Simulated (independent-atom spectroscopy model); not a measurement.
## SmSi₂Au₂: ion backscattering

Material: SmSi₂Au₂, density 10.657 g/cm³ (from a DFT-relaxed cell). Simulated ion backscattering from a thin film (Rutherford cross sections with L'Ecuyer screening, mean atomic weights, no energy loss or resonances); ideal resolution, and atoms about as light as the ion give no peak.

Conditions: 2 MeV ⁷Li ions, scattering angle 170°.

| energy (keV) | assignment | relative intensity | kinematic factor | cross section (b/sr) |
| --- | --- | --- | --- | --- |
| 726 | Si | 2.8 | 0.3630 | 0.510 |
| 1662 | Sm | 31.0 | 0.8308 | 11.1 |
| 1736 | Au | 100.0 | 0.8681 | 18.0 |

**Question.** How do the shares of the listed intensity compare with the atomic fractions?

**Answer.** Au: 74.7 % of the intensity, 40.0 % of the atoms; Sm: 23.1 % of the intensity, 20.0 % of the atoms; Si: 2.1 % of the intensity, 40.0 % of the atoms. The Rutherford cross section grows roughly as Z².
